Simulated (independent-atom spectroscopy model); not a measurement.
# Cs₂HgSbCl₆: ion backscattering

Material: Cs₂HgSbCl₆, density 3.813 g/cm³ (from a DFT-relaxed cell). Calculated for a thin film: kinematic factor at the mean atomic weight, Rutherford cross section in the laboratory frame with L'Ecuyer screening, area = atoms × cross section. Energy loss, isotope splitting and nuclear resonances are left out, resolution is ideal, and atoms about as light as the ion give no peak.

Conditions: 2 MeV ⁴He ions, scattering angle 120°.

```csv
energy (keV),assignment,relative intensity,kinematic factor,cross section (b/sr)
1423,Cl,27.1,0.7115,0.655
1812,Sb,40.9,0.9061,5.93
1827,Cs,95.1,0.9136,6.89
1884,Hg,100.0,0.9419,14.5
```
